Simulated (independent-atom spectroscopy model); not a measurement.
# X-ray reflectivity of TaN / Rh / SrTiO₃

Simulated: specular X-ray reflectivity by Parratt recursion with Névot-Croce roughness and Henke factors; no beam divergence or background; θ is the grazing angle of incidence, not 2θ. Photon energy 8047.8 eV; layers from the top.

```csv
layer,density (g/cm³),thickness (nm),roughness of its top (nm)
TaN,13.93,16.2,0.76
Rh,11.76,25.3,0.95
SrTiO₃,5.12,substrate,0.64
```

```csv
θ (°),log₁₀ R
0.07,-0.01
0.09,-0.01
0.11,-0.02
0.13,-0.02
0.15,-0.02
0.17,-0.03
0.19,-0.03
0.21,-0.03
0.23,-0.04
0.25,-0.04
0.27,-0.05
0.29,-0.05
0.31,-0.06
0.33,-0.07
0.35,-0.07
0.37,-0.08
0.39,-0.10
0.41,-0.12
0.43,-0.14
0.45,-0.20
0.47,-0.32
0.49,-0.50
0.51,-0.77
0.53,-0.89
0.55,-1.06
0.57,-1.31
0.59,-1.20
0.61,-1.31
0.63,-1.65
0.65,-1.60
0.67,-1.52
0.69,-1.77
0.71,-2.14
0.73,-1.92
0.75,-1.82
0.77,-2.05
0.79,-2.43
0.81,-2.24
0.83,-2.07
0.85,-2.20
0.87,-2.63
0.89,-2.74
0.91,-2.43
0.93,-2.39
0.95,-2.68
0.97,-3.16
0.99,-2.86
1.01,-2.62
1.03,-2.69
1.05,-3.08
1.07,-3.43
1.09,-3.04
1.11,-2.87
1.13,-3.01
1.15,-3.50
1.17,-3.75
1.19,-3.27
1.21,-3.14
1.23,-3.32
1.25,-3.86
```

The reflectivity stays below one half from 0.47° on. Away from its ends the grid shows 8 minima deeper than 0.02 in log₁₀ R, and log₁₀ R is -3.9 at 1.25°.
